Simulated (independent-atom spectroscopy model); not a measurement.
**X-ray reflectivity of TiO₂ / Ir / IrO₂ / C / SrTiO₃**

Simulated: specular X-ray reflectivity by Parratt recursion with Névot-Croce roughness and Henke factors; no beam divergence or background; θ is the grazing angle of incidence, not 2θ. Photon energy 17479.3 eV; layers from the top.

```csv
layer,density (g/cm³),thickness (nm),roughness of its top (nm)
TiO₂,3.71,5.7,0.94
Ir,20.48,12.7,0.54
IrO₂,10.9,13.5,0.23
C,2.15,32.5,0.29
SrTiO₃,5.12,substrate,0.5
```

(θ (°), log₁₀ R): (0.060, -0.01), (0.070, -0.01), (0.080, -0.01), (0.090, -0.01), (0.100, -0.02), (0.110, -0.02), (0.120, -0.02), (0.130, -0.03), (0.140, -0.03), (0.150, -0.04), (0.160, -0.05), (0.170, -0.06), (0.180, -0.07), (0.190, -0.09), (0.200, -0.10), (0.210, -0.13), (0.220, -0.16), (0.230, -0.19), (0.240, -0.23), (0.250, -0.28), (0.260, -0.35), (0.270, -0.46), (0.280, -0.62), (0.290, -0.86), (0.300, -1.05), (0.310, -1.28), (0.320, -1.52), (0.330, -1.46), (0.340, -1.35), (0.350, -1.20), (0.360, -1.17), (0.370, -1.34), (0.380, -1.60), (0.390, -1.88), (0.400, -2.26), (0.410, -2.20), (0.420, -2.08), (0.430, -2.30), (0.440, -2.41), (0.450, -2.27), (0.460, -2.20), (0.470, -2.02), (0.480, -1.91), (0.490, -2.00), (0.500, -2.24), (0.510, -2.50), (0.520, -2.90), (0.530, -4.02), (0.540, -3.35), (0.550, -3.06), (0.560, -3.23), (0.570, -3.32), (0.580, -3.30), (0.590, -3.33), (0.600, -2.91), (0.610, -2.60), (0.620, -2.54), (0.630, -2.61), (0.640, -2.69), (0.650, -2.84)

The reflectivity stays below one half from 0.26° on. Away from its ends the grid shows 6 minima deeper than 0.02 in log₁₀ R, and log₁₀ R is -2.8 at 0.65°. Above the critical angle this step would barely resolve the fastest fringes.
